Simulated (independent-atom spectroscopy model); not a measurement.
Simulated ion backscattering from a thin film (Rutherford cross sections with L'Ecuyer screening, mean atomic weights, no energy loss or resonances); ideal resolution, and atoms about as light as the ion give no peak. Conditions: 0.1 MeV ¹H ions, scattering angle 160°.

Question: Which composition gives this spectrum?

```
energy (keV)  relative intensity
        78.3                11.6
        94.0                59.4
        95.6               100.0
```

In this model the signal per atom, relative to the largest, is 0.0466 for the peak at 78.3, 0.594 for the peak at 94.0, 1.00 for the peak at 95.6.

A. Sr₂Cu₃O₅
B. Sr₂CuO₃
C. Sr₂Cu₂O₅
D. SrCu₂O₂

Answer: C. Assignments: 78.3 O, 94.0 Cu, 95.6 Sr. Intensity over signal per atom gives O 11.6/0.0466 ≈ 250, Cu 59.4/0.594 ≈ 100, Sr 100.0/1.00 ≈ 100, in the ratio 5 : 2 : 2.
